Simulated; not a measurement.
Input:

Input:
```yaml
crystal:
  lattice:
    - [2.8548752215, 0.0, 0.0]
    - [0.0, 2.8548752215, 0.0]
    - [0.0, 0.0, 3.4707240183]
  atoms:
    - { symbol: Zn, position: [0.5, 0.5, 0.5] }
    - { symbol: Pt, position: [0.0, 0.0, 0.0] }
kpoints:
  mp_grid: { grid: [14, 14, 12] }
  band_path:
    path:
      - [[0.0, 0.0, 0.0], [0.0, 0.5, 0.0], [0.5, 0.5, 0.0], [0.0, 0.0, 0.0], [0.0, 0.0, 0.5], [0.0, 0.5, 0.5], [0.5, 0.5, 0.5], [0.0, 0.0, 0.5]]  # Γ-X-M-Γ-Z-R-A-Z
      - [[0.0, 0.5, 0.0], [0.0, 0.5, 0.5]]  # X-R
      - [[0.5, 0.5, 0.0], [0.5, 0.5, 0.5]]  # M-A
    npoints: 12
hamiltonian:
  xc: r2scan
  pseudopotentials: { kind: paw }
scf:
  n_extra_bands: 8
  convergence: { dr2_threshold: 0.0000000001 }
  occupations: { method: gaussian, width: 0.1 }
checkpoint: { write: metal.run }
output:
  forces: true
  stress: true
  eigenvalues: true
  cutoff_correction: 700 eV
  dos:
    e_range: [-15.0, 12.0]
    de: 0.05
    nscf_kmesh: { grid: [22, 22, 18] }
    projected: { site_lists: { cell: [Pt, Zn] } }
```

Output (shortened):

```
Pseudopotential: Zn, paw, valence charge 12
Pseudopotential: Pt, paw, valence charge 18
Functional definition: r2SCAN
Crystal: 2 atoms, lattice volume = 28.287 Å³
Basis set: ecut = 500 eV, 733 PW (Γ), exchange–correlation on 96×96×108 points (64 copies of the dense FFT grid, shifted against one another)
Bands: 23, of which v1, the nominal top of the filled ones, is band 15 counted from 1 (14 counted from 0)
Symmetry: 16 space group operations
Space group: P4/mmm (ITA 123), of the structure as read, at distance tolerance 3.0e-5 Å
k-points: 252 of 2352
SCF iter   1: F=—  HF=-15863.728862 eV  |F-HF|=—  |Δ(HF+E_count)|=         —  Δρ=1.93e-2  dr2=5.74e-2  dr2_τ=1.30e-2  ethr=1.77e-3  ⟨swp⟩=4.9  Hψ=24492  notcnv=0  defer=38
preconditioner: auto → none
SCF iter   2: F=—  HF=-15863.725848 eV  |F-HF|=—  |Δ(HF+E_count)|=   3.01e-3  Δρ=5.08e-3  dr2=5.65e-3  dr2_τ=6.18e-4  ethr=1.91e-4  ⟨swp⟩=2.0  Hψ=11970  notcnv=0  defer=567
SCF iter   3: F=—  HF=-15863.725442 eV  |F-HF|=—  |Δ(HF+E_count)|=   4.06e-4  Δρ=4.84e-3  dr2=4.65e-3  dr2_τ=5.59e-4  ethr=1.88e-5  ⟨swp⟩=2.0  Hψ=8959  notcnv=0  defer=567
SCF iter   4: F=—  HF=-15863.724701 eV  |F-HF|=—  |Δ(HF+E_count)|=   7.41e-4  Δρ=1.60e-3  dr2=9.23e-4  dr2_τ=1.41e-4  ethr=1.55e-5  ⟨swp⟩=2.2  Hψ=7654  notcnv=0  defer=567
SCF iter   5: F=—  HF=-15863.724468 eV  |F-HF|=—  |Δ(HF+E_count)|=   2.32e-4  Δρ=3.86e-4  dr2=4.08e-5  dr2_τ=1.00e-6  ethr=3.08e-6  ⟨swp⟩=1.0  Hψ=7830  notcnv=0  defer=565
SCF iter   6: F=—  HF=-15863.724474 eV  |F-HF|=—  |Δ(HF+E_count)|=   5.41e-6  Δρ=1.06e-4  dr2=3.13e-6  dr2_τ=1.08e-7  ethr=1.36e-7  ⟨swp⟩=2.0  Hψ=8025  notcnv=0  defer=565
SCF iter   7: F=—  HF=-15863.724473 eV  |F-HF|=—  |Δ(HF+E_count)|=   1.06e-6  Δρ=2.11e-5  dr2=9.66e-8  dr2_τ=3.93e-9  ethr=1.04e-8  ⟨swp⟩=2.0  Hψ=8146  notcnv=0  defer=565
SCF iter   8: F=—  HF=-15863.724473 eV  |F-HF|=—  |Δ(HF+E_count)|=   1.48e-8  Δρ=2.48e-6  dr2=8.53e-10  dr2_τ=4.46e-11  ethr=3.22e-10  ⟨swp⟩=2.0  Hψ=7971  notcnv=0  defer=565
SCF iter   9: F=-15863.724473 eV  HF=-15863.724473 eV  |F-HF|=3.64e-12  |Δ(HF+E_count)|=   2.08e-9  Δρ=4.25e-7  dr2=4.84e-11  dr2_τ=3.94e-12  ethr=1.00e-12  ⟨swp⟩=9.1  Hψ=26608  notcnv=0
SCF 1 converged in 9 iterations: F = -15863.724473 eV  dr2 = 4.84e-11
NSCF: frozen V_eff on 111 k-points
NSCF: frozen V_eff on 780 k-points
SCF converged after 9 iterations
Free energy (F): -15863.724473 eV
Harris-Foulkes:  -15863.724473 eV  (|F-HF|=3.64e-12)
Internal energy: -15863.722659 eV  (E = F + TS)
E sigma→0 (E₀):  -15863.723566 eV
Entropy (-TS):   -0.001814 eV (-0.907 meV/atom)
Estimated correction to a cutoff of 700 eV: -0.002260 eV
Fermi energy:    18.171360 eV
--- Per-component energies (eV) ---
  E_band       = -99.351273
  E_kinetic    = 770.894411
  E_local      = -2977.635595  (includes V_loc(G=0)·N_el)
  E_nonlocal   = 818.288437
  E_hartree    = 1182.020286
  E_xc         = -375.689493
  E_vxc        = -393.890343  (∫ρ·V_xc dr)
  E_paw        = -11328.692922  (= ΣΔE_a)
  E_vpaw       = -705.987383  (= ΣTr[D̂ρ^β])
  E_aug_tail   = 0.000092  (compensation charges beyond the density's cutoff)
  E_vtau       = 24.938493  (kinetic-family band-sum trace: ∫τ·v_τ [+ j·A + Jᵃ·Aᵃ] dr)
  E_ewald      = -3952.493762
  E_core_change = -0.414113  (= ΣΔE_core)
  E_smearing   = -0.001814  (= −TS)
  E_closure    =  0.000000  (closes the sum)
  Σ components = -15863.724473   (vs F -15863.724473, Δ=0.00e0)
  [band-id]    e_kinetic+e_local+e_nonlocal+2·e_hartree+e_vxc+e_vpaw+e_augmentation_tail+e_vtau = -99.351316   (vs E_band -99.351273, Δ=-4.30e-5)
--- Forces (eV/Å), atoms counted from 1 ---
  atom   1  Zn     0.00000000     0.00000000     0.00000000
  atom   2  Pt     0.00000000     0.00000000     0.00000000
  max |Σ_I F_I| component: 0.0 eV/Å
--- Stress (GPa, compression-positive) ---
        0.000462       0.000000       0.000000
        0.000000       0.000462       0.000000
        0.000000       0.000000      -0.001458
  P = ⅓ Tr σ = -0.0002 GPa (-0.002 kbar)
--- Band table (eV; the first three rows and the last of 252) ---
  k-point 0: bands = ["-82.2040", "-35.8394", "-35.7600", "-35.7600", "7.2884", "10.0652", "10.1101", "10.9132", "10.9132", "11.1450", "13.3259", "13.9288", "16.5060", "16.5060", "17.0547", "20.9148", "27.0087", "27.0087", "27.9182", "33.8580", "34.5705", "36.1972", "39.2926"]
  k-point 1: bands = ["-82.2039", "-35.8408", "-35.7599", "-35.7599", "7.3977", "10.0925", "10.1304", "10.9204", "10.9204", "11.1484", "13.3034", "13.8974", "16.4333", "16.4333", "17.0494", "20.3548", "27.2212", "27.2212", "28.6551", "33.4045", "34.5070", "36.7603", "39.1284"]
  k-point 2: bands = ["-82.2039", "-35.8448", "-35.7597", "-35.7597", "7.7207", "10.1673", "10.1875", "10.9404", "10.9404", "11.1578", "13.2403", "13.7869", "16.2417", "16.2417", "17.0351", "19.1451", "27.8311", "27.8311", "30.4002", "32.6164", "34.3159", "37.8508", "38.5396"]
  k-point 251: bands = ["-82.1867", "-35.9399", "-35.9399", "-35.8208", "10.4467", "10.6348", "10.6348", "11.2310", "11.4283", "12.1386", "12.7090", "12.7090", "16.7750", "18.3672", "21.3958", "23.5079", "23.5079", "23.9279", "25.6833", "25.7046", "25.7046", …
```

Cost: around 60 core-seconds (rough) on shared cores.

The workflow started from a Materials Project entry (that database holds measured and hypothetical structures alike); the Crystallography Open Database files this formula in space group No. 123, but the cells were not matched. Whether it is the stable phase at ambient conditions was not checked. The r²SCAN relaxation kept the symmetry of its start; whether a distortion lowers the energy is not shown. The run is not spin-polarised. Scalar-relativistic: spin–orbit coupling is off unless named, which matters more the heavier the elements.

Potentials: the later of the program's two PAW sets.

The program is a plane-wave DFT code.
